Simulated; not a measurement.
TiPbO3 (P4mm) was relaxed and computed twice (plane waves, PAW), once with HSE06 and once with PBE.

```json
[
 {"": "cell", "run 1": "a = b = 3.808 Å, c = 4.689 Å, α = β = γ = 90.00°", "run 2": "a = b = 3.839 Å, c = 4.783 Å, α = β = γ = 90.00°"},
 {"": "gap (eV)", "run 1": "3.22", "run 2": "1.98"}
]
```

**Question.** Which run used which functional?

**Answer.** Run 1 is HSE06, run 2 is PBE.

Relaxed far from the usual cell of the phase: TiPbO3, P4mm (Ti on 1b, Pb on 1a, O on 2c, O on 1b) with HSE06; TiPbO3, P4mm (Ti on 1b, Pb on 1a, O on 2c, O on 1b) with PBE. All cells were relaxed under the symmetry of their starts (and spin orders); stability against distortions was not tested throughout. Named crystals with no word on spin ran without spin polarisation. Spin–orbit coupling is left out wherever it is not named.

Potentials: the earlier of the program's two PAW sets. The files were generated under PBE; for other functionals the program regenerates the frozen cores, and for LDA and PBEsol the local potential too.

The program is a plane-wave DFT code.
